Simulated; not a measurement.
GaN in space group P4_2/mnm (No. 136; Ga on 4g, N on 4f) at seven volumes, PBE (plane waves, PAW), shape and atoms relaxed at each. One row is withheld.

```
V (Å³/atom)  P (GPa)  gap on the k-mesh (eV)
-----------  -------  ----------------------
11.200         18.42                    2.28
11.569         11.31                    2.10
11.938             ?                       ?
12.308          0.01                    1.74
12.677         -4.44                    1.56
13.046         -8.23                    1.39
13.415        -11.44                    1.22
```

Q: Fit the shown pressures and predict the withheld one.

A: P = (3/2)B₀(x^(7/2) − x^(5/2))[1 + (3/4)(B′ − 4)(x − 1)] with x = (V₀/V)^(2/3). Least squares on the six rows gives V₀ = 12.308 Å³/atom, B₀ = 160 GPa, B′ = 4.25. At V = 11.938, x = 1.0206 and P = 5.21 GPa. The run itself gave 5.22 GPa.

Q: Do the same for the gap.

A: A parabola in y = ln(V/V₀) gives E_g = 1.74 + (-5.9)y + (-2)y² eV; at y = -0.0305 that is 1.92 eV. The run gave 1.92 eV.

The start of the workflow was typed in or built on a structure type; neither database checked (COD, Materials Project) lists it. It is not the phase usual at ambient conditions (wurtzite, space group No. 186). The cell was relaxed with PBE under the symmetry of its start; whether a distortion lowers the energy is not shown. Scalar-relativistic: spin–orbit coupling is off unless named, which matters more the heavier the elements.

Potentials: the later of the program's two PAW sets.
